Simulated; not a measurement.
CdI₂ (CdI2 type)

```xyz
3
Lattice="4.2465 0.0000 0.0000 -2.1233 3.6776 0.0000 0.0000 0.0000 6.8962" Properties=species:S:1:pos:R:3 pbc="T T T"
Cd     0.0000     0.0000     0.0000
I      0.0000     2.4517     1.7198
I      2.1233     1.2259     5.1764
```

In this cell atom 2 (I, nearest neighbour Cd at 2.995 Å; its periodic images, 4.2 Å or more away, move with it) is moved by s along Cartesian [110], unit vector (0.707, 0.707, 0.000); all other atoms and the cell stay fixed.

Level of theory: r2SCAN+rVV10 (plane waves to 500 eV, PAW, scalar-relativistic). k mesh 7×7×4 (Γ-centred), Fermi-Dirac smearing 0.05 eV. E stands for the smeared free energy. CdI2 was relaxed with its symmetry unable to fall. Spin-orbit coupling is left out, though I is heavy. ΔE is measured from the undisplaced structure.

Successive frames, forces in eV/Å:

| frame | ΔE (eV/cell) | F on Cd1 | F on I2 | F on I3 |
|---|---|---|---|---|
| s = 0.180 Å | 0.023 | (0.203, 0.139, -0.085) | (-0.217, -0.171, 0.088) | (0.014, 0.032, -0.002) |
| s = 0.000 Å | 0.000 | (0.000, 0.000, 0.000) | (0.000, 0.000, 0.000) | (0.000, 0.000, 0.000) |
| s = -0.180 Å | 0.019 | (-0.075, -0.139, -0.068) | (0.125, 0.171, 0.072) | (-0.050, -0.032, -0.003) |

### Question
What are the energy and the forces in the next frame, s = -0.360 Å?

### Answer
ΔE (eV/cell) = 0.074.

```
atom      Fx      Fy      Fz
----  ------  ------  ------
Cd1   -0.053  -0.311  -0.249
I2     0.184   0.371   0.264
I3    -0.130  -0.060  -0.014
```

(For displaced atoms, the force is minus the slope of the energy, and its curvature is a force constant, which sets phonon frequencies.)
